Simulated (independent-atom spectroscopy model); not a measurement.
X-ray reflectivity of CoSi₂ / Cu / Al₂O₃ / Si

Calculated: specular X-ray reflectivity by Parratt recursion with Névot-Croce roughness and Henke factors; no beam divergence or background; θ is the grazing angle of incidence, not 2θ. Photon energy 17479.3 eV; layers from the top.

```
layer  density (g/cm³)  thickness (nm)  roughness of its top (nm)
CoSi₂             4.39            20.2                       0.18
   Cu             7.98            4.46                       0.93
Al₂O₃             3.75            15.5                       0.19
   Si             2.33       substrate                       0.57
```

```
θ (°)  log₁₀ R
 0.06    -0.01
 0.07    -0.01
 0.08    -0.01
 0.09    -0.01
  0.1    -0.02
 0.11    -0.02
 0.12    -0.03
 0.13    -0.05
 0.14    -0.10
 0.15    -0.53
 0.16    -2.20
 0.17    -0.77
 0.18    -0.56
 0.19    -0.64
  0.2    -0.98
 0.21    -1.66
 0.22    -1.71
 0.23    -1.40
 0.24    -1.29
 0.25    -1.28
 0.26    -1.36
 0.27    -1.58
 0.28    -2.02
 0.29    -2.38
  0.3    -2.03
 0.31    -1.82
 0.32    -1.81
 0.33    -1.95
 0.34    -2.18
 0.35    -2.50
 0.36    -3.06
 0.37    -4.32
 0.38    -2.97
 0.39    -2.51
  0.4    -2.37
 0.41    -2.45
 0.42    -2.75
 0.43    -3.41
 0.44    -4.09
 0.45    -3.42
```

The reflectivity stays below one half from 0.15° on. Away from its ends the grid shows 5 minima deeper than 0.02 in log₁₀ R, and log₁₀ R is -3.4 at 0.45°.
